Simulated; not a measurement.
Starting cell, Al5W (space group P6_322):

```
CELL_PARAMETERS angstrom
      4.83998     0.00000     0.00000
     -2.41999     4.19154     0.00000
      0.00000     0.00000     8.75417
ATOMIC_POSITIONS crystal
  Al 0.00000 0.00000 0.75000
  Al 0.00000 0.00000 0.25000
  Al 0.33333 0.66667 0.75000
  Al 0.66667 0.33333 0.25000
  Al 0.33825 0.33825 0.00000
  Al 0.00000 0.33825 0.50000
  Al 0.66175 0.00000 0.00000
  Al 0.66175 0.66175 0.50000
  Al 0.00000 0.66175 0.00000
  Al 0.33825 0.00000 0.50000
  W  0.33333 0.66667 0.25000
  W  0.66667 0.33333 0.75000
```

A phonon eigenvector at Γ is frozen into this cell: atom i moves by Q times the vector below, so Q is the largest atomic displacement, in Å. The cell is held. It is one choice among 2 degenerate patterns.

| atom | x | y | z |
|---|---|---|---|
| Al1 | 0.000 | -0.667 | 0.000 |
| Al2 | 0.000 | 0.667 | 0.000 |
| Al3 | 0.000 | 0.947 | 0.000 |
| Al4 | 0.000 | -0.947 | 0.000 |
| Al5 | -0.011 | 0.340 | -0.941 |
| Al6 | 0.011 | 0.340 | 0.941 |
| Al7 | 0.577 | 0.000 | 0.000 |
| Al8 | 0.011 | -0.340 | -0.941 |
| Al9 | -0.011 | -0.340 | 0.941 |
| Al10 | -0.577 | 0.000 | 0.000 |
| W11 | 0.000 | 0.061 | 0.000 |
| W12 | 0.000 | -0.061 | 0.000 |

The numbers are results of LDA (plane waves to 420 eV, PAW, scalar-relativistic), not measurements. k mesh 9×9×5 (Γ-centred), Fermi-Dirac smearing 0.05 eV. With partly filled bands, energies and forces of such displacements shift with the k mesh and the smearing. Al5W is run without spin polarisation. Al5W was relaxed with its symmetry unable to fall. Spin-orbit coupling is left out, though W is heavy. This structure of Al5W comes from the Materials Project and wasn't matched to a measured cell, so whether it has been observed is unchecked.

```csv
Q (Å),−dE/dQ from forces (eV/Å)
-0.280,15.933
-0.233,12.601
-0.187,9.632
-0.140,6.945
-0.093,4.477
-0.047,2.176
0.000,0.000
0.047,-2.086
0.093,-4.111
0.140,-6.100
0.187,-8.077
0.233,-10.063
0.280,-12.076
```

**Question.** What harmonic wavenumber does the curvature at Q = 0 give?

**Answer.** 249 cm⁻¹. E″ = 45.55 eV/Å², M = Σ mᵢ|uᵢ|² = 199.6 u, ν̃ = 521.5·√(|E″|/M).

(A displaced cell: forces are minus the slopes of the energy, force constants its curvatures, and phonons follow from these.)
